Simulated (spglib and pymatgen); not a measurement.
```cif
data_O14Sc4Si4
_chemical_formula_sum 'Sc4 Si4 O14'
_space_group_name_H-M_alt 'C2/m'
_space_group_IT_number 12
_space_group_name_Hall '-C 2y'
_cell_length_a 6.52038
_cell_length_b 8.51534
_cell_length_c 4.69147
_cell_angle_alpha 90.000
_cell_angle_beta 102.732
_cell_angle_gamma 90.000
loop_
_atom_site_label
_atom_site_type_symbol
_atom_site_symmetry_multiplicity
_atom_site_Wyckoff_symbol
_atom_site_fract_x
_atom_site_fract_y
_atom_site_fract_z
_atom_site_occupancy
Sc1 Sc 4 g 0.00000 0.30968 0.00000 1
Si1 Si 4 i 0.22372 0.00000 0.40802 1
O1 O 8 j 0.23588 0.15740 0.21341 1
O2 O 2 c 0.50000 0.50000 0.50000 1
O3 O 4 i 0.10632 0.50000 0.28014 1
```

Task: Decompose the zone-centre vibrations into irreducible representations and say which are IR or Raman active.

Result: Point group 2/m, 11 atoms in the primitive cell, 33 modes. Γ = 8Ag + 7Bg + 7Au + 11Bu. Acoustic: Au + 2Bu. IR active: 6Au + 9Bu. Raman active: 8Ag + 7Bg. Silent: none. (Labels as in phonopy's character tables, standard setting.)

Structure: Materials Project mp-5594, relaxed with DFT. Analysis: spglib and pymatgen, 0.01 Å.
